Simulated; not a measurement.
# Ba3Pb2: balancing the decomposition

Theory: DFT PBE, scalar-relativistic, plane waves, PAW. Settings: cutoff 420 eV, Γ-centred meshes spaced at most about 0.3 Å⁻¹, and about 0.25 Å⁻¹ or finer for metals (2π included), Gaussian smearing. No spin polarisation.

Formation energies are uncorrected and refer to the elements' standard structures at the same level.

All energies are static (0 K, no zero-point motion). These runs have no spin–orbit coupling, which can matter for Pb.

A trial structure of Ba3Pb2 (reached from: random cell; relaxed: space group Pm-3m (No. 221), a = 6.641 Å) has a formation energy of -0.098 eV/atom. At its composition the lowest mixture among the elements and 4 reference phases computed alike (others may be missing) consists of these:

```tsv
phase	source	ΔE_f (eV/atom)
Ba2Pb (Pnma)	Materials Project	-0.559
BaPb (Cmcm)	Materials Project	-0.603
```

Problem. Write the balanced decomposition and find its energy per atom, per formula unit and per mole of formula units.

Solution. Balancing Ba and Pb gives Ba3Pb2 → Ba2Pb + BaPb. The left side holds 5 atoms, and the products take 3/5 (Ba2Pb) and 2/5 (BaPb) of them. The mixture therefore lies at 3/5 × (-0.559) + 2/5 × (-0.603) = -0.577 eV/atom. The reaction energy is -0.577 − (-0.098) = -0.479 eV/atom. Times 5 atoms that is -2.395 eV per Ba3Pb2, and times 96.485 it is -231 kJ per mole of Ba3Pb2. Decomposition is downhill, so the trial structure is unstable against this mixture.
